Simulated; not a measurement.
PbF₂:
```
PbF2
1.0
    0.00000     2.97270     2.97270
    2.97270     0.00000     2.97270
    2.97270     2.97270     0.00000
Pb F
1 2
Direct
  0.00000   0.00000   0.00000
  0.25000   0.25000   0.25000
  0.75000   0.75000   0.75000
```

Relaxed with r²SCAN+D4.

Give charges and volumes of the independent atoms from Bader basins, plane-wave PAW r²SCAN+D4.



| atom | Bader charge (e) | Bader volume (Å³) |
|---|---|---|
| Pb1 | +1.62 | 21.2 |
| F2 | -0.81 | 15.2 |

Space group Fm-3m (fluorite). Symmetry was held in the r²SCAN+D4 relaxation; phonons on a q-mesh show no instability. Scalar-relativistic: spin–orbit coupling is off unless named, which matters more the heavier the elements.

Potentials: the later of the program's two PAW sets.
